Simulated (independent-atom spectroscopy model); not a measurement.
## EuAl₄Si₂Rh: calculated X-ray and electron spectroscopy data

Density 4.813 g/cm³ (from a cell in the Crystallography Open Database); formula mass 419 g/mol; mass fractions Eu 36.3 %, Al 25.7 %, Si 13.4 %, Rh 24.6 %.

**X-ray fluorescence.** Calculated with the Sherman equation for a thick sample under monochromatic light: primary fluorescence only, ideal detector. Only a fixed set of main lines is modelled (Kα, Kβ; from Sc Lℓ, Lη, Lα, Lβ1-4,6,15, Lγ1-3; from Gd Mα and Mβ, which are rough), and Siegbahn partners within 80 eV are merged at their weighted mean. Lines under 1 keV or 0.3 % are left out.

Conditions: 15 keV photons, incidence 90°, take-off 30° from the surface.

```csv
energy (keV),assignment,relative intensity,depth (μm)
1.487,"Al Kα1,2",0.37,0.36
1.740,"Si Kα1,2",0.33,0.37
2.696,"Rh Lα1,2",2.4,0.87
2.834,Rh Lβ1,0.98,0.98
2.906,"Rh Lβ3,4",0.52,1.0
5.177,Eu Lℓ,3.0,2.9
5.817,Eu Lη,1.6,3.8
5.843,"Eu Lα1,2",100.0,3.8
6.438,Eu Lβ4,12.0,4.8
6.457,Eu Lβ1,76.3,4.9
6.571,Eu Lβ3,18.1,5.1
6.617,Eu Lβ6,1.3,5.2
6.844,"Eu Lβ2,15",24.4,5.6
7.484,Eu Lγ1,12.2,4.5
7.784,"Eu Lγ2,3",6.0,4.1
```

The depth is the 1/e sampling depth of each line in this geometry.

**Photon attenuation.** Mixture-rule values, computed from tabulated elemental coefficients (Elam et al. 2002): photoabsorption, coherent and incoherent scattering.

```tsv
hν (keV)	μ/ρ (cm²/g)	half-value layer (mm)	photo (%)	coherent (%)	incoherent (%)
2	2443	0.000590	99.8	0.2	0.0
12.9	67.23	0.0214	97.5	2.4	0.1
15	45.05	0.0320	96.8	3.0	0.2
22.7	14.81	0.0972	93.8	5.4	0.7
50	8.941	0.161	95.8	2.8	1.4
122.1	0.9130	1.58	81.0	6.0	13.0
200	0.3128	4.60	59.0	7.1	33.9
300	0.1642	8.77	36.6	6.4	57.0
511	0.09557	15.1	15.8	3.9	80.3
```

**Electron mean free paths.** Computed with TPP-2M (inelastic) and free-atom Dirac partial waves (elastic, transport); the effective attenuation length for overlayers is L = λ(1 − 0.738 ω) with albedo ω = λ/(λ + λ_tr). The TPP-2M gap parameter is set to 0, which shortens the paths if the solid is an insulator. Both formulas are extrapolated above 2 keV.

TPP-2M valence count per formula unit: 37; free-electron plasmon energy 18.8 eV.

```tsv
energy (eV)	inelastic λ (nm)	elastic (nm)	transport (nm)	albedo	attenuation length (nm)
300	0.883	0.520	2.08	0.298	0.688
1200	2.38	1.20	9.48	0.201	2.03
1700	3.13	1.51	14.9	0.174	2.73
2000	3.56	1.68	18.5	0.161	3.14
3410	5.49	2.41	39.6	0.122	5.00
5000	7.54	3.15	69.4	0.098	6.99
8000	11.2	4.45	143	0.073	10.6
10000	13.5	5.23	201	0.063	12.9
```
